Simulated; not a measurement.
In plane-wave PAW PBEsol, MoW in the rock salt structure (Fm-3m) relaxes to a = 5.180 Å. Mo has 6 nearest neighbours from 2.59 Å (octahedral); W has 6 nearest neighbours from 2.59 Å (octahedral). Its formation energy from the elements is 1.36 eV/atom, with no fitted shifts.

Electronic character: metallic (no gap). Gap from PBEsol with spin–orbit coupling: none (metallic).

The bulk modulus is 219 GPa. The relaxed-ion elastic constants in GPa are C11 = 494, C12 = 82.8, C44 = -104. The highest mode at Γ lies at 187 cm⁻¹.

The start of the workflow was typed in or built on a structure type; neither database checked (COD, Materials Project) lists it. Whether it is the stable phase at ambient conditions was not checked. The PBEsol relaxation kept the symmetry of its start. At this level the phase is mechanically unstable. The run is not spin-polarised. Its formation energy is positive at this level, so the cell may be metastable or incomplete. As this level gives no gap, shear constants depend on the k-mesh and smearing (Fermi–Dirac, 0.1 eV here). As this level gives no gap, phonon frequencies hold no LO–TO term and depend on the k-mesh and smearing (Fermi–Dirac, 0.1 eV here). On the denser mesh and wider smearing of the elastic run this cell carries a stress of 0.3 GPa. The references are the lowest solids computed at this level, not always the standard phases. Scalar-relativistic: spin–orbit coupling is off unless named, which matters more the heavier the elements.

Potentials: the earlier of the program's two PAW sets. The files were generated under PBE; for other functionals the program regenerates the frozen cores, and for LDA and PBEsol the local potential too.
